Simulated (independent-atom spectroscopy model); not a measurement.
# X-ray reflectivity of V / CuO / Co / La / SrTiO₃

Simulated: specular X-ray reflectivity by Parratt recursion with Névot-Croce roughness and Henke factors; no beam divergence or background; θ is the grazing angle of incidence, not 2θ. Photon energy 6930.3 eV; layers from the top.

| layer | density (g/cm³) | thickness (nm) | roughness of its top (nm) |
| --- | --- | --- | --- |
| V | 5.51 | 7.88 | 0.98 |
| CuO | 5.55 | 4.27 | 0.79 |
| Co | 8.33 | 24.7 | 0.38 |
| La | 5.24 | 11.5 | 0.55 |
| SrTiO₃ | 5.12 | substrate | 0.94 |

(θ (°), log₁₀ R): (0.070, -0.02), (0.090, -0.03), (0.110, -0.03), (0.130, -0.04), (0.150, -0.05), (0.170, -0.06), (0.190, -0.06), (0.210, -0.07), (0.230, -0.08), (0.250, -0.09), (0.270, -0.11), (0.290, -0.12), (0.310, -0.14), (0.330, -0.17), (0.350, -0.20), (0.370, -0.25), (0.390, -0.32), (0.410, -0.46), (0.430, -0.76), (0.450, -0.84), (0.470, -0.75), (0.490, -1.39), (0.510, -1.31), (0.530, -0.99), (0.550, -1.04), (0.570, -1.33), (0.590, -1.90), (0.610, -1.97), (0.630, -1.65), (0.650, -1.63), (0.670, -1.89), (0.690, -2.61), (0.710, -3.25), (0.730, -2.46), (0.750, -2.36), (0.770, -2.69), (0.790, -4.11), (0.810, -3.07), (0.830, -2.49), (0.850, -2.32)

The reflectivity stays below one half from 0.39° on. Away from its ends the grid shows 5 minima deeper than 0.02 in log₁₀ R, and log₁₀ R is -2.3 at 0.85°.
